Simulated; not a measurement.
HgS:
```cif
data_Hg3S3
_chemical_formula_sum 'Hg3 S3'
_space_group_name_H-M_alt 'P3221'
_space_group_IT_number 154
_space_group_name_Hall 'P 32 2"'
_cell_length_a 4.03699
_cell_length_b 4.03699
_cell_length_c 9.28108
_cell_angle_alpha 90.000
_cell_angle_beta 90.000
_cell_angle_gamma 120.000
loop_
_atom_site_label
_atom_site_type_symbol
_atom_site_symmetry_multiplicity
_atom_site_Wyckoff_symbol
_atom_site_fract_x
_atom_site_fract_y
_atom_site_fract_z
_atom_site_occupancy
Hg1 Hg 3 a 0.31142 0.31142 0.00000 1
S1 S 3 b 0.48268 0.48268 0.50000 1
```

Relaxed at zero pressure with LDA in a plane-wave PAW code.

**Question.** The volume is lowered by 3 % and shape and atoms relax at that volume. What pressure results, and how do the axes share the change?

**Answer.** 1.3 GPa; a -1.3 %, b -1.3 %, c -0.4 %; the energy rises by 2 meV/atom.

**Question.** The gap sampled on the k-mesh is 0.98 eV before. And after?

**Answer.** 0.89 eV.

**Question.** Give the new structure.

**Answer.** 
Space group P3₂21 (No. 154); a = b = 3.9846 Å, c = 9.2408 Å, α = β = 90.00°, γ = 120.00°

```json
[
 {"atom": "Hg", "site": "3a", "symmetry": ".2.", "x": "0.3197", "y": "0.3197", "z": "0.0000"},
 {"atom": "S", "site": "3b", "symmetry": ".2.", "x": "0.4724", "y": "0.4724", "z": "0.5000"}
]
```

The phase is kept; no other phase was compared at this pressure.

Space group P3_221. The cell was relaxed with LDA under the symmetry of its start. A crystal of weakly bound chains computed without a dispersion correction: the cell and the soft elastic constants depend strongly on that. Scalar-relativistic: spin–orbit coupling is off unless named, which matters more the heavier the elements.

Potentials: the later of the program's two PAW sets.
